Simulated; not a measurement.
Input file for the program:

Input:
```yaml
crystal:
  lattice:
    - [-1.8989154944, 1.8989154944, 1.6505209225]
    - [1.8989154944, -1.8989154944, 1.6505209225]
    - [1.8989154944, 1.8989154944, -1.6505209225]
  atoms:
    - { symbol: Hg, position: [0.0, 0.0, 0.0] }
kpoints:
  mp_grid: { grid: [16, 16, 16] }
basis: { xc_grid: 2 }
hamiltonian:
  xc: pbesol
  pseudopotentials: { kind: paw }
scf:
  occupations: { method: gaussian, width: 0.1 }
relax:
  f_tol: 0.01
  max_steps: 60
  cell: { stress_tol: 0.008 }
output: { eigenvalues: true }
```

Output (shortened):

```
Pseudopotential: Hg, paw, valence charge 20
Functional definition: PBEsol
Crystal: 1 atoms, lattice volume = 23.806 Å³
Basis set: ecut = 420 eV, 473 PW (Γ), exchange–correlation on 48×48×48 points (8 copies of the dense FFT grid, shifted against one another)
Bands: 14, of which v1, the nominal top of the filled ones, is band 10 counted from 1 (9 counted from 0)
Symmetry: 16 space group operations
Space group: I4/mmm (ITA 139), of the structure as read, at distance tolerance 2.9e-5 Å
k-points: 349 of 4096
SCF iter   1: F=—  HF=-13668.002263 eV  |F-HF|=—  |Δ(HF+E_count)|=         —  Δρ=3.48e-3  dr2=2.42e-3  ethr=1.77e-3  ⟨swp⟩=4.9  Hψ=24833  notcnv=0
preconditioner: auto → Kerker (q_TF=auto, 2.650 Å⁻¹)
SCF iter   2: F=—  HF=-13668.001881 eV  |F-HF|=—  |Δ(HF+E_count)|=   3.82e-4  Δρ=1.50e-3  dr2=3.64e-4  ethr=1.21e-5  ⟨swp⟩=2.5  Hψ=9522  notcnv=0
SCF iter   3: F=—  HF=-13668.001782 eV  |F-HF|=—  |Δ(HF+E_count)|=   9.94e-5  Δρ=4.11e-4  dr2=1.34e-5  ethr=1.82e-6  ⟨swp⟩=2.0  Hψ=6749  notcnv=0
SCF iter   4: F=—  HF=-13668.001784 eV  |F-HF|=—  |Δ(HF+E_count)|=   2.24e-6  Δρ=3.78e-5  dr2=1.90e-7  ethr=6.72e-8  ⟨swp⟩=2.5  Hψ=7970  notcnv=0
iter 5 did not close the SCF: its close was put off for the readings that it lacked (scf_convergence_deferred on its scf_iter line)
SCF iter   5: F=-13668.001784 eV  HF=-13668.001784 eV  |F-HF|=4.55e-9  |Δ(HF+E_count)|=   3.89e-8  Δρ=1.09e-5  dr2=2.39e-8  ethr=9.52e-10  ⟨swp⟩=2.0  Hψ=8353  notcnv=0
SCF iter   6: F=-13668.001784 eV  HF=-13668.001784 eV  |F-HF|=2.47e-10  |Δ(HF+E_count)|=   1.86e-9  Δρ=1.95e-6  dr2=5.79e-10  ethr=1.19e-10  ⟨swp⟩=2.1  Hψ=15605  notcnv=0
SCF 1 converged in 6 iterations: F = -13668.001784 eV  dr2 = 5.79e-10
relax step   1: F+E_penalty+E_count = -13668.00178389 eV  Δ(F+E_penalty+E_count) = +0.000e0 eV  max|allowed force component| = 0.000e0 eV/Å  Δτ_max = 0.0000 Å  P = +0.113 GPa  Ω = 23.806 Å³  (6 SCF iters, dr2 threshold 1.00e-7 eV, accepted)
Crystal: 1 atoms, lattice volume = 23.860 Å³
iter 1 solved again at ethr=2.24e-7 eV; its pass at ethr=3.10e-3 eV (dr2=4.48e-5 eV) is discarded
SCF iter   1: F=—  HF=-13668.001969 eV  |F-HF|=—  |Δ(HF+E_count)|=         —  Δρ=1.42e-4  dr2=5.49e-6  ethr=2.24e-7  ⟨swp⟩=3.0  Hψ=33420  notcnv=0
preconditioner: auto → Kerker (q_TF=auto, 2.649 Å⁻¹)
SCF iter   2: F=—  HF=-13668.001968 eV  |F-HF|=—  |Δ(HF+E_count)|=   1.07e-6  Δρ=7.82e-5  dr2=1.61e-6  ethr=2.74e-8  ⟨swp⟩=1.6  Hψ=5724  notcnv=0
SCF iter   3: F=-13668.001967 eV  HF=-13668.001967 eV  |F-HF|=1.54e-8  |Δ(HF+E_count)|=   3.01e-7  Δρ=1.90e-5  dr2=6.20e-8  ethr=5.00e-10  ⟨swp⟩=3.2  Hψ=19765  notcnv=0
SCF 2 converged in 3 iterations: F = -13668.001967 eV  dr2 = 6.20e-8
relax step   2: F+E_penalty+E_count = -13668.00196735 eV  Δ(F+E_penalty+E_count) = -1.835e-4 eV  max|allowed force component| = 0.000e0 eV/Å  Δτ_max = 0.0000 Å  P = +0.028 GPa  Ω = 23.860 Å³  energy of the carried Pulay correction = -1.295e-5 eV  (3 SCF …
Crystal: 1 atoms, lattice volume = 23.853 Å³
Basis set: ecut = 420 eV, 465 PW (Γ), exchange–correlation on 48×48×48 points (8 copies of the dense FFT grid, shifted against one another)
iter 1 solved again at ethr=1.83e-8 eV; its pass at ethr=3.10e-3 eV (dr2=3.65e-6 eV) is discarded
SCF iter   1: F=—  HF=-13668.002155 eV  |F-HF|=—  |Δ(HF+E_count)|=         —  Δρ=1.68e-4  dr2=3.66e-6  ethr=1.83e-8  ⟨swp⟩=3.2  Hψ=37909  notcnv=0
preconditioner: auto → Kerker (q_TF=auto, 2.649 Å⁻¹)
SCF iter   2: F=—  HF=-13668.002156 eV  |F-HF|=—  |Δ(HF+E_count)|=   8.80e-7  Δρ=1.08e-4  dr2=1.62e-6  ethr=1.83e-8  ⟨swp⟩=1.0  Hψ=4886  notcnv=0
SCF iter   3: F=-13668.002157 eV  HF=-13668.002157 eV  |F-HF|=2.97e-9  |Δ(HF+E_count)|=   7.62e-7  Δρ=1.14e-5  dr2=2.77e-8  ethr=5.00e-10  ⟨swp⟩=3.3  Hψ=19276  notcnv=0
SCF 3 converged in 3 iterations: F = -13668.002157 eV  dr2 = 2.77e-8
relax step   3: F+E_penalty+E_count = -13668.00215655 eV  Δ(F+E_penalty+E_count) = -1.892e-4 eV  max|allowed force component| = 0.000e0 eV/Å  Δτ_max = 0.0000 Å  P = +0.035 GPa  Ω = 23.853 Å³  energy of the carried Pulay correction = -1.108e-5 eV  (3 SCF …
Crystal: 1 atoms, lattice volume = 23.880 Å³
iter 1 solved again at ethr=1.08e-8 eV; its pass at ethr=3.10e-3 eV (dr2=2.16e-6 eV) is discarded
SCF iter   1: F=—  HF=-13668.002154 eV  |F-HF|=—  |Δ(HF+E_count)|=         —  Δρ=5.66e-5  dr2=9.55e-7  ethr=1.08e-8  ⟨swp⟩=3.1  Hψ=33039  notcnv=0
preconditioner: auto → Kerker (q_TF=auto, 2.649 Å⁻¹)
SCF iter   2: F=—  HF=-13668.002154 eV  |F-HF|=—  |Δ(HF+E_count)|=   1.90e-7  Δρ=3.10e-5  dr2=2.80e-7  ethr=4.77e-9  ⟨swp⟩=1.3  Hψ=5499  notcnv=0
SCF iter   3: F=—  HF=-13668.002154 eV  |F-HF|=—  |Δ(HF+E_count)|=   5.51e-8  Δρ=8.16e-6  dr2=1.31e-8  ethr=1.40e-9  ⟨swp⟩=2.5  Hψ=6776  notcnv=0
SCF iter   4: F=-13668.002154 eV  HF=-13668.002154 eV  |F-HF|=2.00e-11  |Δ(HF+E_count)|=   2.99e-9  Δρ=1.65e-6  dr2=5.29e-10  ethr=3.30e-11  ⟨swp⟩=4.0  Hψ=15303  notcnv=0
SCF 4 converged in 4 iterations: F = -13668.002154 eV  dr2 = 5.29e-10
relax step   4: F+E_penalty+E_count = -13668.00215394 eV  Δ(F+E_penalty+E_count) = +2.611e-6 eV  max|allowed force component| = 0.000e0 eV/Å  Δτ_max = 0.0000 Å  P = -0.006 GPa  Ω = 23.880 Å³  energy of the carried Pulay correction = -1.751e-5 eV  (4 SCF …
Crystal: 1 atoms, lattice volume = 23.880 Å³
iter 1 solved again at ethr=8.44e-10 eV; its pass at ethr=3.10e-3 eV (dr2=1.69e-7 eV) is discarded
SCF iter   1: F=—  HF=-13668.002164 eV  |F-HF|=—  |Δ(HF+E_count)|=         —  Δρ=7.59e-5  dr2=4.87e-8  ethr=8.44e-10  ⟨swp⟩=4.4  Hψ=41595  notcnv=0
preconditioner: auto → Kerker (q_TF=auto, 2.649 Å⁻¹)
SCF iter   2: F=—  HF=-13668.002166 eV  |F-HF|=—  |Δ(HF+E_count)|=   1.79e-6  Δρ=3.87e-5  dr2=1.29e-8  ethr=2.43e-10  ⟨swp⟩=1.3  Hψ=5016  notcnv=0
SCF iter   3: F=—  HF=-13668.002167 eV  |F-HF|=—  |Δ(HF+E_count)|=   7.16e-7  Δρ=5.69e-7  dr2=3.60e-11  ethr=6.46e-11  ⟨swp⟩=2.1  Hψ=6621  notcnv=0
SCF iter   4: F=—  HF=-13668.002167 eV  |F-HF|=—  |Δ(HF+E_count)|=  3.82e-11  Δρ=1.69e-7  dr2=5.28e-12  ethr=1.80e-13 (applied; sched 1.00e-12)  ⟨swp⟩=2.3  Hψ=7335  notcnv=0
SCF iter   5: F=-13668.002167 eV  HF=-13668.002167 eV  |F-HF|=3.64e-12  |Δ(HF+E_count)|=  1.82e-12  Δρ=3.50e-8  dr2=2.03e-13  ethr=1.00e-12  ⟨swp⟩=3.1  Hψ=18554  notcnv=0
SCF 5 converged in 5 iterations: F = -13668.002167 eV  dr2 = 2.03e-13
relax step   5: F+E_penalty+E_count = -13668.00216672 eV  Δ(F+E_penalty+E_count) = -1.278e-5 eV  max|allowed force component| = 0.000e0 eV/Å  Δτ_max = 0.0000 Å  P = -0.007 GPa  Ω = 23.880 Å³  stress off target by 7.19e-3 GPa  SCF on the basis re-selected at …
basis re-selected at this cell: Δ(F+E_penalty+E_count) = -1.278e-5 eV, ΔP =  0.000 GPa vs the last step
SCF converged after 5 iterations
Stability not checked: this state was not tested for a lower state beside it, because too few of the mixer's solves of this state at the end of the SCF gave a …
Free energy (F): -13668.002167 eV
Harris-Foulkes:  -13668.002167 eV  (|F-HF|=3.64e-12)
Internal energy: -13668.001162 eV  (E = F + TS)
E sigma→0 (E₀):  -13668.001664 eV
Entropy (-TS):   -0.001005 eV (-1.005 meV/atom)
Fermi energy:    14.330709 eV
--- Per-component energies (eV) ---
  E_band       = -393.426036
  E_kinetic    = 604.625686
  E_local      = -2515.861712  (includes V_loc(G=0)·N_el)
  E_nonlocal   = 76.218064
  E_hartree    = 1074.330916
  E_xc         = -219.118818
  E_vxc        = -261.894339  (∫ρ·V_xc dr)
  E_paw        = -9801.179647  (= ΣΔE_a)
  E_vpaw       = -445.176467  (= ΣTr[D̂ρ^β])
  E_aug_tail   = 0.000898  (compensation charges beyond the density's cutoff)
  E_ewald      = -2887.345200
  E_core_change = 0.328651  (= ΣΔE_core)
  E_smearing   = -0.001005  (= −TS)
  E_closure    = 0.000000  (closes the sum)
  Σ components = -13668.002167   (vs F -13668.002167, Δ=0.00e0)
  [band-id]    e_kinetic+e_local+e_nonlocal+2·e_hartree+e_vxc+e_vpaw+e_augmentation_tail = -393.426038   (vs E_band -393.426036, Δ=-2.55e-6)
--- Forces (eV/Å), atoms counted from 1 ---
  atom   1  Hg     0.00000000     0.00000000     0.00000000
  max |Σ_I F_I| component: 0.0 eV/Å
--- Stress (GPa, compression-positive) ---
       -0.007186       0.000000       0.000000
        0.000000      -0.007186       0.000000
        0.000000       0.000000      -0.005901
  P = ⅓ Tr σ = -0.0068 GPa (-0.068 kbar)
--- Band table (eV; the first three rows and the last of 349) ---
  k-point 0: bands = ["-100.3313", "-48.7004", "-48.7004", "-48.7003", "5.4294", "7.1666", "7.5495", "7.5495", "7.9869", "8.4166", "27.6769", "27.6769", "30.1578", "30.6122"]
  k-point 1: bands = ["-100.3312", "-48.7018", "-48.7007", "-48.7003", "5.5249", "7.1814", "7.5368", "7.5930", "7.9693", "8.4077", "26.8897", "27.7973", "30.1635", "30.2054"]
  k-point 2: bands = ["-100.3311", "-48.7057", "-48.7019", "-48.7001", "5.7952", "7.2362", "7.5009", "7.7192", "7.9254", "8.3825", "25.0010", "28.1228", "29.2981", "30.0868"]
  k-point 348: bands = ["-100.3291", "-48.7314", "-48.7314", "-48.7229", "6.6128", "6.6828", "8.7182", "8.7182", "8.8345", "17.2128", "17.2889", "17.2889", "20.2455", "23.6210"]
--- Relaxed structure (4 steps of the walk, 4 accepted, 1 SCFs on fresh bases) ---
  F+E_penalty+E_count = -13668.00216672 eV   max|allowed force component| = 0.000e0 eV/Å   (the final SCF, on the basis selected at the relaxed cell)
  cell:  # Å, volume = 23.8797 Å³
    - [-1.889775463529854, 1.889775463529854, 1.6716600022383767]
    - [1.889775463529854, -1.889775463529854, 1.6716600022383767]
    - [1.889775463529854, 1.889775463529854, -1.6716600022383767]
  atoms:
    - { symbol: Hg, position: [0.0, 0.0, 0.0] }
```

Cost: about 30 core-seconds (a rough figure) on shared cores.

The first step of the workflow began from a Materials Project structure, measured or hypothetical; the Crystallography Open Database copy checked does not list it. It is not the usual solid phase (space group No. 166). Symmetry was held in the PBEsol relaxation; whether a distortion lowers the energy is not shown. The substance is a gas or liquid at ambient conditions. Scalar-relativistic: spin–orbit coupling is off unless named, which matters more the heavier the elements.

Potentials: the later of the program's two PAW sets.

The program is a plane-wave DFT code.
